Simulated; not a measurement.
# Is this MgBe stable against decomposition?

All numbers below come from an electronic-structure code, DFT PBE, scalar-relativistic, plane waves, PAW. All cells share a 420 eV cutoff and Γ-centred k meshes spaced at most about 0.3 Å⁻¹ (about 0.25 or finer for metals, 2π included). No spin polarisation.

Formation energies are uncorrected and refer to the elements' standard structures at the same level.

All energies are static (0 K, no zero-point motion).

The competitors are the elements and 3 reference phases of this chemical system (from databases or known types: MgBe, MgBe13, MgBe3), relaxed at the same level; other known phases may be missing.

The candidate was reached from: random cell.

Space group P4mm (No. 99). a = 4.717 Å, b = 4.717 Å, c = 3.986 Å, α = 90.00°, β = 90.00°, γ = 90.00°
| atom | site | symmetry | x | y | z |
| --- | --- | --- | --- | --- | --- |
| Mg | 2c | 2mm. | 0.5000 | 0.0000 | 0.5293 |
| Be | 1b | 4mm | 0.5000 | 0.5000 | 0.7966 |
| Be | 1b | 4mm | 0.5000 | 0.5000 | 0.3014 |

Q: Where does it stand against these competitors?

A: Not stable. Its formation energy is 0.582 eV/atom. The lowest competing mixture at this composition is this:

| phase | space group | source | share of atoms | ΔE_f (eV/atom) |
| --- | --- | --- | --- | --- |
| Mg | - | element | 0.5000 | -0.0019 |
| Be | - | element | 0.5000 | 0.000 |

The lowest database cell of Mg (-0.0019) lies slightly below the reference, hence the non-zero entry.

The mixture lies at -0.001 eV/atom, and the candidate lies 0.58 eV/atom above it. The candidate matches no cell in the subsets of the Crystallography Open Database and the Materials Project at hand. The margin is far too high for a likely synthesis.
